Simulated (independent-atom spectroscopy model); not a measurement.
X-ray reflectivity of GaP / SiC

Model calculation of the specular X-ray reflectivity by Parratt recursion with Névot-Croce roughness and Henke factors; no beam divergence or background; θ is the grazing angle of incidence, not 2θ. Photon energy 10000 eV; layers from the top.

| layer | density (g/cm³) | thickness (nm) | roughness of its top (nm) |
| --- | --- | --- | --- |
| GaP | 3.94 | 34.8 | 0.95 |
| SiC | 3.21 | substrate | 0.11 |

(θ (°), log₁₀ R): (0.070, -0.01), (0.090, -0.01), (0.110, -0.01), (0.130, -0.01), (0.150, -0.02), (0.170, -0.02), (0.190, -0.03), (0.210, -0.09), (0.230, -0.68), (0.250, -1.03), (0.270, -1.22), (0.290, -1.52), (0.310, -1.69), (0.330, -1.78), (0.350, -1.95), (0.370, -2.16), (0.390, -2.27), (0.410, -2.33), (0.430, -2.45), (0.450, -2.63), (0.470, -2.76), (0.490, -2.80), (0.510, -2.86), (0.530, -3.00), (0.550, -3.16), (0.570, -3.24), (0.590, -3.26), (0.610, -3.33), (0.630, -3.49), (0.650, -3.64), (0.670, -3.68), (0.690, -3.68), (0.710, -3.77), (0.730, -3.94), (0.750, -4.09), (0.770, -4.10), (0.790, -4.09), (0.810, -4.19), (0.830, -4.38), (0.850, -4.53), (0.870, -4.51), (0.890, -4.49), (0.910, -4.59), (0.930, -4.82), (0.950, -4.98), (0.970, -4.92), (0.990, -4.88), (1.010, -4.99), (1.030, -5.26), (1.050, -5.45), (1.070, -5.34), (1.090, -5.27), (1.110, -5.39), (1.130, -5.71), (1.150, -5.96), (1.170, -5.76), (1.190, -5.65), (1.210, -5.77), (1.230, -6.17), (1.250, -6.54)

The reflectivity stays below one half from 0.23° on. Away from its ends the grid shows 4 minima deeper than 0.02 in log₁₀ R, and log₁₀ R is -6.5 at 1.25°.
